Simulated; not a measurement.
A starting guess for TePb:

```yaml
crystal:
  lattice:
    - [0.00000, 3.31761, 3.31761]
    - [3.31761, 0.00000, 3.31761]
    - [3.31761, 3.31761, 0.00000]
  atoms:
    - { symbol: Te, position: [0.00000, 0.00000, 0.00000] }
    - { symbol: Pb, position: [0.50000, 0.50000, 0.50000] }
```

What pressure does PBEsol in a plane-wave PAW code find here?

-3.2 GPa.

Cell and atoms are relaxed under the start's symmetry. What changes?

The volume shrinks by 8.4 % and the energy changes by -34 meV/atom; space group Fm-3m. Structure at the end of this first relaxation, on a coarse k-mesh:
```yaml
crystal:
  lattice:
    - [0.00000, 3.22191, 3.22191]
    - [3.22191, 0.00000, 3.22191]
    - [3.22191, 3.22191, 0.00000]
  atoms:
    - { symbol: Te, position: [0.00000, 0.00000, 0.00000] }
    - { symbol: Pb, position: [0.50000, 0.50000, 0.50000] }
```

Symmetry was held in the PBEsol relaxation. Scalar-relativistic: spin–orbit coupling is off unless named, which matters more the heavier the elements.

Potentials: the later of the program's two PAW sets.
